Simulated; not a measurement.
**Data sheet: ZrO₂ (DFT)**

ZrO₂:
```
ZrO2
1.0
    7.58006     0.00000     0.00000
    0.00000     3.39881     0.00000
    0.00000     0.00000     5.34906
Zr O
4 8
Cartesian
  6.29661   0.84970   0.77669
  1.28345   2.54911   4.57237
  5.07348   2.54911   3.45121
  2.50658   0.84970   1.89784
  0.83825   0.84970   0.57292
  6.74180   2.54911   4.77614
  2.95177   2.54911   3.24744
  4.62828   0.84970   2.10161
  2.71785   2.54911   0.68491
  4.86221   0.84970   4.66415
  1.07218   0.84970   3.35943
  6.50788   2.54911   1.98962
```

Space group Pnma (No. 62); conventional cell a = 7.5801 Å, b = 3.3988 Å, c = 5.3491 Å, α = β = γ = 90.00°.

Method: plane-wave PAW LDA. The cell and atoms are relaxed at this level. Other levels are named where they apply.

**Cell and energy**

- Volume per atom: 11.48 Å³
- Density: 5.94 g/cm³
- Formation energy from the elements (no fitted shifts): -3.60 eV/atom

**Electronic structure**

- Band gap = 4.17 eV (indirect)
- Valence-band maximum = on the Y–Γ line, 24 % of the way from Y (k = 0.000, 0.380, 0.000 in fractions of the reciprocal vectors)
- Conduction-band minimum = at Γ
- Smallest direct gap on the standard path = 4.33 eV
- Electron effective mass = 1.0, 1.4, 3.6 mₑ (principal values)

**Mechanics**

- Bulk modulus (Birch–Murnaghan fit) = 173 GPa
- Pressure derivative B′ = 4.2

The workflow started from a Materials Project entry (that database holds measured and hypothetical structures alike); the Crystallography Open Database copy checked does not list it. It is not the phase usual at ambient conditions (space group No. 14). The cell was relaxed with LDA under the symmetry of its start; its stability against distortions is not shown here. No spin polarisation was allowed. The references are the lowest solids computed at this level, not always the standard phases (solids in place of the gases). Spin–orbit coupling is left out wherever it is not named.

Potentials: the later of the program's two PAW sets.
